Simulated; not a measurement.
Nb₃Au:
```cif
data_Au2Nb6
_chemical_formula_sum 'Nb6 Au2'
_space_group_name_H-M_alt 'Pm-3n'
_space_group_IT_number 223
_space_group_name_Hall '-P 4n 2 3'
_cell_length_a 5.17537
_cell_length_b 5.17537
_cell_length_c 5.17537
_cell_angle_alpha 90.000
_cell_angle_beta 90.000
_cell_angle_gamma 90.000
loop_
_atom_site_label
_atom_site_type_symbol
_atom_site_symmetry_multiplicity
_atom_site_Wyckoff_symbol
_atom_site_fract_x
_atom_site_fract_y
_atom_site_fract_z
_atom_site_occupancy
Nb1 Nb 6 c 0.00000 0.50000 0.25000 1
Au1 Au 2 a 0.00000 0.00000 0.00000 1
```

Relaxed with PBEsol.

### Question
Decompose the optical modes at the zone centre into irreducible representations, and say which are infrared and Raman allowed.

### Answer
Point group m-3m: Γ_opt = A2g + Eg + T1g + 2T1u + T2g + 2T2u. Infrared: T1u. Raman: Eg, T2g.

### Question
Assign frequencies (DFPT, PBEsol (plane waves, PAW)).

### Answer
T2u 82, T1g 121, T1u 127, T1u 152, T2g 170, T2u 181, A2g 237, Eg 242 cm⁻¹.

The first step of the workflow began from a Materials Project structure, measured or hypothetical; the Crystallography Open Database files this formula in space group No. 223, but the cells were not matched. Its standing as an ambient phase is unchecked. Symmetry was held in the PBEsol relaxation; whether a distortion lowers the energy is not shown. The run is not spin-polarised. As this level gives no gap, phonon frequencies hold no LO–TO term and depend on the k-mesh and smearing (Fermi–Dirac, 0.1 eV here). Spin–orbit coupling is left out wherever it is not named.

Potentials: the later of the program's two PAW sets.
